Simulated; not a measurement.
One stationary structure of AlP. Level of theory: PBEsol (plane waves to 420 eV, PAW, scalar-relativistic).

```xyz
4
Lattice="3.5810 0.0000 0.0000 -1.7905 3.1013 0.0000 0.0000 0.0000 5.7215" Properties=species:S:1:pos:R:3 pbc="T T T"
Al     0.0000     0.0000     0.0000
Al     0.0000     0.0000     2.8607
P      0.0000     2.0675     1.4304
P      1.7905     1.0338     4.2911
```

Q: Find the space group and the Wyckoff positions (tolerance 0.01 Å).

A: Space group P6₃/mmc (No. 194); a = 3.581 Å, b = 3.581 Å, c = 5.721 Å, α = 90.00°, β = 90.00°, γ = 120.00°

```csv
atom,site,symmetry,x,y,z
Al,2a,-3m.,0.0000,0.0000,0.0000
P,2c,-6m2,0.3333,0.6667,0.2500
```

This is the NiAs type.

Q: Give the shortest distances between elements (the closest pairs, up to four, under 3.6 Å).

A: Al–P 2.51 Å; Al–Al 2.86 Å; P–P 3.53 Å.

```json
{
 "volume_per_atom": "15.89 Å³",
 "band_gap": "no gap (metallic)",
 "Density of states at the Fermi level": "about 0.20 states/eV/atom (0.05 eV Fermi–Dirac broadening, 15×15×8 k-mesh)"
}
```

No spin polarisation in the result.

The run could not lose the symmetry of its start; a randomly shaken copy of 8 atoms returns to this structure.

All atoms sit on sites fixed by symmetry, so only the cell could relax.

The relaxed structure has the type that AlP is known to take under pressure; here it was relaxed at zero pressure, from a generated start.
